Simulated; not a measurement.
Formation energies at 0 K from DFT-PBE with PAW potentials, against the elements in the same set-up, with no fitted corrections:

```csv
phase,ΔH_f (eV/atom)
"LaIn, CsCl type",-0.517
"La2In, P6_3/mmc (La on 2a, La on 2d, In on 2c)",-0.364
"LaIn3, Cu3Au type",-0.489
"LaIn2, Imma (La on 4e, In on 8h)",-0.520
"La3In, Cu3Au type",-0.301
```

Problem. Is La3In, Cu3Au type stable against these phases and the elements?

Solution. The lowest competing mixture is 0.75 La2In + 0.25 La (fractions of atoms) at -0.273 eV/atom, so it lies 27 meV/atom below it and is stable within this set. The full set behind this holds at least three quarters of the ordered compounds of these elements in the selection from the Crystallography Open Database that was checked; others could change the result.

Standing as an ambient phase not checked: La3In, Cu3Au type; LaIn, CsCl type; La2In, P6_3/mmc (La on 2a, La on 2d, In on 2c); LaIn3, Cu3Au type; LaIn2, Imma (La on 4e, In on 8h). Began spin-polarised and lost the moments: La2In, P6_3/mmc (La on 2a, La on 2d, In on 2c). All cells were relaxed under the symmetry of their starts (and spin orders); stability against distortions was not tested throughout. Scalar-relativistic: spin–orbit coupling is off unless named, which matters more the heavier the elements.

Potentials: the later of the program's two PAW sets.

Formation energies count from the lowest solids of the elements computed at the same level, not from gases.
